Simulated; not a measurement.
AlWB (space group Cmcm)

```yaml
crystal:
  lattice:
    - [1.59698, -6.95717, 0.00000]
    - [1.59698, 6.95717, 0.00000]
    - [0.00000, 0.00000, 3.10063]
  atoms:
    - { symbol: Al, position: [0.69970, 0.30030, 0.25000] }
    - { symbol: Al, position: [0.30030, 0.69970, 0.75000] }
    - { symbol: B, position: [0.53428, 0.46572, 0.25000] }
    - { symbol: B, position: [0.46572, 0.53428, 0.75000] }
    - { symbol: W, position: [0.08995, 0.91005, 0.75000] }
    - { symbol: W, position: [0.91005, 0.08995, 0.25000] }
```

The slice is a (010) plane (indices of the conventional cell) through the point (0.910, 0.090, 0.250) (fractional), spanned by u = [001] and v = [110] in vectors of this cell: u (3.10 Å) and v (3.19 Å, at 90° to u). It covers one period; positions are fractions (u, v).

Calculation: PBEsol (plane waves to 420 eV, PAW, scalar-relativistic). k mesh 15×15×15. These are valence fields of a PAW run, semicore shells included where kept as valence: close to a nucleus they are smooth pseudo fields. AlWB is run without spin polarisation. AlWB was relaxed with its symmetry unable to fall. Spin-orbit coupling is left out, though W is heavy.

Three fields on this plane, each scaled to ten steps between its own extremes (0 low, 9 high; the total valence density on a logarithmic scale, the potential cut 8 eV below its top; x marks points blanked near nuclei; v = 0 in the bottom row):

Map A
```
|xxxxxxxx6310123443210136xxxxxxx|
|xxxxxxxx6310123443210136xxxxxxx|
|xxxxxxxx5211134444311125xxxxxxx|
|xxxxxxx742112345543211247xxxxxx|
|xxxxxxx531123456654321135xxxxxx|
|xxxxxx64212345677654321246xxxxx|
|xxxx753222245677776542222357xxx|
|x655432122456788887654221234556|
|2222111123567899998765321111222|
|0000011235678999999876532110000|
|0000012346789999999987643210000|
|0000123467899999999998764321000|
|1111234577899999999998775432111|
|2223345678999999999999876543322|
|23334567789999xxxx9999877654333|
|33344567889999xxxx9999887654433|
|23334567789999xxxx9999877654333|
|2223345678999999999999876543322|
|1111234577899999999998775432111|
|0000123467899999999998764321000|
|0000012346789999999987643210000|
|0000011235678999999876532110000|
|2222111123567899998765321111222|
|x655432122456788887654221234556|
|xxxx753222245677776542222357xxx|
|xxxxxx64212345677654321246xxxxx|
|xxxxxxx531123456654321135xxxxxx|
|xxxxxxx742112345543211247xxxxxx|
|xxxxxxxx5211134444311125xxxxxxx|
|xxxxxxxx6310123443210136xxxxxxx|
|xxxxxxxx6310123443210136xxxxxxx|
|xxxxxxxx6310123443210136xxxxxxx|
```

Map B
```
|xxxxxxxx9742110000112479xxxxxxx|
|xxxxxxxx9642110000112469xxxxxxx|
|xxxxxxxx8642110000112468xxxxxxx|
|xxxxxxx975321100001123579xxxxxx|
|xxxxxxx864321111111123468xxxxxx|
|xxxxxx97532211111111223579xxxxx|
|xxxx987543221111111122345789xxx|
|x998765432222111111222234567899|
|7666543322222222222222223345666|
|4443332222222222222222222233344|
|2222222222222222222222222222222|
|1111111112222233332222211111111|
|0000011112222333333222211110000|
|0000001112223333333322211100000|
|00000011122233xxxx3322211100000|
|00000011122233xxxx3322211100000|
|00000011122233xxxx3322211100000|
|0000001112223333333322211100000|
|0000011112222333333222211110000|
|1111111112222233332222211111111|
|2222222222222222222222222222222|
|4443332222222222222222222233344|
|7666543322222222222222223345666|
|x998765432222111111222234567899|
|xxxx987543221111111122345789xxx|
|xxxxxx97532211111111223579xxxxx|
|xxxxxxx864321111111123468xxxxxx|
|xxxxxxx975321100001123579xxxxxx|
|xxxxxxxx8642110000112468xxxxxxx|
|xxxxxxxx9642110000112469xxxxxxx|
|xxxxxxxx9742110000112479xxxxxxx|
|xxxxxxxx9742110000112479xxxxxxx|
```

Map C
```
|xxxxxxxx0000468998640000xxxxxxx|
|xxxxxxxx0001478998741000xxxxxxx|
|xxxxxxxx0002579999752000xxxxxxx|
|xxxxxxx000036899998630000xxxxxx|
|xxxxxxx000046899998640000xxxxxx|
|xxxxxx00002578999987520000xxxxx|
|xxxx000001467899998764100000xxx|
|x000000013578899998875310000000|
|0000000135677888888776531000000|
|0000002456777777777777654200000|
|0001235667776666666677766532100|
|3344567777766555555667777765443|
|6667788887765433334567788887766|
|8888899987654321123456789998888|
|99999999876542xxxx2456789999999|
|99999999876542xxxx2456789999999|
|99999999876542xxxx2456789999999|
|8888899987654321123456789998888|
|6667788887765433334567788887766|
|3344567777766555555667777765443|
|0001235667776666666677766532100|
|0000002456777777777777654200000|
|0000000135677888888776531000000|
|x000000013578899998875310000000|
|xxxx000001467899998764100000xxx|
|xxxxxx00002578999987520000xxxxx|
|xxxxxxx000046899998640000xxxxxx|
|xxxxxxx000036899998630000xxxxxx|
|xxxxxxxx0002579999752000xxxxxxx|
|xxxxxxxx0001478998741000xxxxxxx|
|xxxxxxxx0000468998640000xxxxxxx|
|xxxxxxxx0000468998640000xxxxxxx|
```

Assign the maps to these fields: electron localisation function (ELF); valence electron density; electrostatic potential energy of an electron, from the cell's mean.

A is the electron localisation function (ELF); B is the valence electron density; C is the electrostatic potential energy of an electron, from the cell's mean.
